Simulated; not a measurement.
Consider the following.

Starting cell, PbS (rock salt):

```yaml
crystal:
  lattice:
    - [0.00000, 5.90270, 5.90270]
    - [2.95135, 0.00000, 2.95135]
    - [2.95135, 2.95135, 0.00000]
  atoms:
    - { symbol: Pb, position: [0.25000, 0.50000, 0.50000] }
    - { symbol: Pb, position: [0.75000, 0.50000, 0.50000] }
    - { symbol: S, position: [0.00000, 0.00000, 0.00000] }
    - { symbol: S, position: [0.50000, 0.00000, 0.00000] }
```

A phonon eigenvector at L = (0.5, 0.0, 0.0) is frozen into this cell: atom i moves by Q times the vector below, so Q is the largest atomic displacement, in Å. The cell is held. (q is in reciprocal vectors of the primitive cell; the cell shown is doubled to hold the pattern.)

```
atom       x       y       z
----  ------  ------  ------
Pb1   -0.577   0.577   0.577
Pb2    0.577  -0.577  -0.577
```

Atoms not listed stay in place.

Method: PBEsol (plane waves to 420 eV, PAW, scalar-relativistic). k mesh 5×10×10 (Γ-centred), Fermi-Dirac smearing 0.05 eV. Energies are smeared free energies. PbS was relaxed with its symmetry unable to fall. Spin-orbit coupling is left out, though Pb is heavy. The relaxation of PbS began in P3_121 and ended in this group. ΔE is measured from the undisplaced structure.

The scan covers Q from -0.180 to 0.180 Å in 13 points.

**Question.** Is this a single well or a double well?

**Answer.** A single well with its minimum at or next to zero displacement.

**Question.** Which space group does the distorted structure have?

**Answer.** R-3m (No. 166), lowered from Fm-3m.

**Question.** What is the energy change at Q = 0.180 Å?

**Answer.** 277.9 meV/cell.

**Question.** What harmonic wavenumber does the curvature at Q = 0 give?

**Answer.** 107 cm⁻¹.

(For displaced atoms, the force is minus the slope of the energy, and its curvature is a force constant, which sets phonon frequencies.)
